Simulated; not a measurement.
**Question.** CsGeI3 in space group R3m (No. 160; I on 9b, Cs on 3a, Ge on 3a) is relaxed with the unnamed program at the PBE level (PAW). What lattice parameters of the conventional cell result?

**Answer.** a = 8.505 Å, c = 10.860 Å.

**Question.** Give the free coordinates with the occupied sites.

**Answer.** In one choice of origin and axes:

| atom | site | symmetry | x | y | z |
|---|---|---|---|---|---|
| I | 9b | .m | 0.5023 | 0.0046 | 0.0028 |
| Cs | 3a | 3m | 0.0000 | 0.0000 | 0.0120 |
| Ge | 3a | 3m | 0.0000 | 0.0000 | 0.5415 |

**Question.** Is it a metal or does it have a gap at this level?

**Answer.** A gap of 1.04 eV, direct.

The workflow started from an entry of the Crystallography Open Database (COD, 293 K). Whether it is the stable phase at ambient conditions was not checked. The cell was relaxed with PBE under the symmetry of its start; its stability against distortions is not shown here. Spin–orbit coupling is left out wherever it is not named.

Potentials: the later of the program's two PAW sets.
